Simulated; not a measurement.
# AcO in the rocksalt structure

Method: r²SCAN, scalar-relativistic; no spin polarisation; PAW, 600 eV, 12×12×12 k-mesh, Gaussian smearing of 0.05 eV; PAW files: the program's generated set soft_2.

```
Ac O
1.0
     0.00000    2.68254    2.68254
     2.68254    0.00000    2.68254
     2.68254    2.68254    0.00000
Ac O
1 1
Direct
  0.50000 0.50000 0.50000
  0.00000 0.00000 0.00000
```

The start was a prototype's sites filled with these elements, not a measured cell.

The cell above was scaled in volume, its shape and atoms being fixed by the lattice's symmetry. Energies are counted from the cell above.

```
V (Å³/atom)  ΔE (meV/atom)  P (GPa)
      18.53           11.4      4.8
      18.92              ?        ?
      19.30            0.0     -0.1
      19.69            2.9     -2.3
      20.08           10.8     -4.2
      20.65           30.1     -6.5
```

**Question.** Fill in the withheld row.

**Answer.** ΔE (meV/atom): 2.7, P (GPa): 2.4.

**Question.** What do the points give for the equilibrium volume, the bulk modulus and its pressure derivative (third-order Birch–Murnaghan)?

**Answer.** V0 = 19.28 Å³/atom, B0 = 114 GPa, B0′ isn't fixed: the energies give 5.2, and a fit of the pressures differs by over 0.35.

B0·V0 = 113.9 GPa × 19.28 Å³ = 13.71 eV/atom sets the scale: near the minimum ΔE ≈ ½ B0 V0 x², with x = V/V0 − 1, and a pressure of 1.1 GPa squeezes the volume by about 1 %. At the ends of the curve: x = −3.9 % predicts 10.4 meV/atom and the run gives 11.4; x = +7.1 % predicts 34.6 meV/atom and the run gives 30.1. The lopsidedness is anharmonic: atoms resist being pushed together more than being pulled apart.

Scalar-relativistic only: spin–orbit splittings of the heavy atoms' levels are missing. The cell is a metal with an odd number of electrons, and spin polarisation wasn't tried.

Time and hardware: 6 of the runs behind this (r2SCAN single point; inputs of 2 atoms) took 2.9 to 12 s of wall time each (median 3.1 s), on 2 threads of Intel Xeon 6975P-C (Granite Rapids). Launch command: `dft run input.yaml --threads 2 --pin off --max-ram 3072MiB --backend cpu --events-out ev --progress --plain --runs-dir out`. The hosts were shared, so the times are rough. The program was a development build.
